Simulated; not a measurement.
## Rb₃Sr: what symmetry allows forces and stress to be

```xyz
4
Lattice="-3.4035 3.4540 6.8028 3.4540 -3.4035 6.8028 3.2671 3.2671 -6.7779" Properties=species:S:1:pos:R:3 pbc="T T T"
Rb   -0.1202    3.4263    3.4489
Rb    3.4263   -0.1202    3.4489
Rb   -0.0388   -0.0388    6.7691
Sr    0.0753    0.0753   -0.0366
```

The calculation used DFT PBE, scalar-relativistic, plane waves, PAW.

Plane waves to 420 eV, a k mesh through Γ of 6×6×8 on the computed 4-atom cell and Gaussian smearing (0.10 eV); no spin polarisation.

This distorted cell has space group Cm, with 2 operations.

Question: Without a calculation: in which directions can each atom feel a force?

Answer: A force must be left unchanged by every operation that keeps its atom in place, so it lies in the space that those operations leave fixed. Atoms that the group maps onto each other feel forces of one size.
```tsv
atom	site symmetry	operations at the site	equivalent to atom	allowed force (Cartesian)
Rb1	1	1	1	any direction
Rb2	1	1	1	any direction
Rb3	m	2	3	in the plane normal to (0.71, -0.71, 0.00)
Sr4	m	2	4	in the plane normal to (0.71, -0.71, 0.00)
```

That leaves 7 independent force components of 12, tied by 2 conditions that the forces sum to zero, so 5 remain. A relaxation in this cell that keeps the symmetry moves the atoms in these directions alone.

Question: And the stress tensor?

Answer: It must be invariant under the point group, which leaves 4 independent components: xx = yy, yz = xz.

Question: Do the computed values obey this?

Answer: Yes. Forces (eV/Å):
```
Rb1  0.058 -0.043 -0.050
Rb2 -0.043  0.058 -0.050
Rb3  0.080  0.080  0.041
Sr4 -0.096 -0.096  0.059
```

Stress (GPa, compression positive, xx yy zz yz xz xy): 0.22 0.22 0.19 -0.03 -0.03 0.16. The program imposes the same operations on density, forces and stress, so this confirms the analysis and is no independent test of the calculation.

Time and hardware: the PBE single point behind this (4 atoms in its input) took 78 s on one thread (processor not recorded). Launch command: `dft run input.yaml --threads 1 --pin off --max-ram 1331MiB --backend cpu --events-out ev --progress --plain --runs-dir out`. The program was a development build.
